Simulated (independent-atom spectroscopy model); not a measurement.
Calculated thin-foil intensities (RBEB ionisation, xraylib yields and rates) for an ideal detector. Only a fixed set of main lines is modelled (Kα, Kβ; from Sc Lℓ, Lη, Lα, Lβ1-4,6,15, Lγ1-3; from Gd Mα and Mβ, which are rough), and Siegbahn partners within 80 eV are merged at their weighted mean. Lines under 0.5 % are left out. Conditions: 200 keV beam, spectrum up to 20 keV.

Task: Every element of the compound shows at least one peak. Which elements are present, and in what ratio?

```
energy (keV)  relative intensity
       0.677               100.0
       1.041                20.3
       1.979                45.9
       2.052                17.8
       3.313                57.0
       3.590                 6.6
       8.041                 1.4
       9.167                28.8
      10.510                 1.8
      10.708                10.8
      10.868                 2.2
      10.919                 5.3
      12.513                 2.1
      12.924                0.59
```

In this model the signal per atom, relative to the largest, is 0.363 for the peak at 0.677, 0.442 for the peak at 1.041, 1.00 for the peak at 1.979, 0.621 for the peak at 3.313.

Result: K₂NaIrF₆. Assignments: 0.677 F Kα1,2, 1.041 Na Kα1,2, 1.979 Ir Mα1,2, 2.052 Ir Mβ, 3.313 K Kα1,2, 3.590 K Kβ1,3, 8.041 Ir Lℓ, 9.167 Ir Lα1,2, 10.510 Ir Lβ4, 10.708 Ir Lβ1, 10.868 Ir Lβ3, 10.919 Ir Lβ2,15, 12.513 Ir Lγ1, 12.924 Ir Lγ3. Intensity over signal per atom gives F 100.0/0.363 ≈ 280, Na 20.3/0.442 ≈ 46, Ir 45.9/1.00 ≈ 46, K 57.0/0.621 ≈ 92, in the ratio 6 : 1 : 1 : 2.
